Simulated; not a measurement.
SiO2:
```cif
data_O8Si4
_chemical_formula_sum 'Si4 O8'
_space_group_name_H-M_alt 'P6322'
_space_group_IT_number 182
_space_group_name_Hall 'P 6c 2c'
_cell_length_a 5.03592
_cell_length_b 5.03592
_cell_length_c 8.56506
_cell_angle_alpha 90.000
_cell_angle_beta 90.000
_cell_angle_gamma 120.000
loop_
_atom_site_label
_atom_site_type_symbol
_atom_site_symmetry_multiplicity
_atom_site_Wyckoff_symbol
_atom_site_fract_x
_atom_site_fract_y
_atom_site_fract_z
_atom_site_occupancy
Si1 Si 4 f 0.33333 0.66667 0.06295 1
O1 O 6 g 0.00000 0.41327 0.00000 1
O2 O 2 c 0.33333 0.66667 0.25000 1
```

Relaxed at zero pressure with r²SCAN (plane waves, PAW).

Problem. The volume is raised by 9 % and shape and atoms relax at that volume. What pressure results, and how do the axes share the change?

Solution. -2.7 GPa; a 4.2 %, b 4.2 %, c 0.3 %; the energy rises by 12 meV/atom.

Problem. The gap sampled on the k-mesh is 6.18 eV before. And after?

Solution. 6.03 eV.

Problem. Give the new structure.

Solution. 
Space group P6₃22 (No. 182); a = 5.250 Å, b = 5.250 Å, c = 8.591 Å, α = 90.00°, β = 90.00°, γ = 120.00°

| atom | site | symmetry | x | y | z |
|---|---|---|---|---|---|
| Si | 4f | 3.. | 0.3333 | 0.6667 | 0.0624 |
| O | 6g | .2. | 0.0000 | 0.4763 | 0.0000 |
| O | 2c | 3.2 | 0.3333 | 0.6667 | 0.2500 |

The phase is kept; no other phase was compared at this pressure.

Space group P6_322. The first step of the workflow began from a Materials Project structure, measured or hypothetical; the Crystallography Open Database copy checked does not list it. It is not the phase usual at ambient conditions (α-quartz, space group No. 152 or 154). The cell was relaxed with r²SCAN under the symmetry of its start; whether a distortion lowers the energy is not shown.

Potentials: the later of the program's two PAW sets.
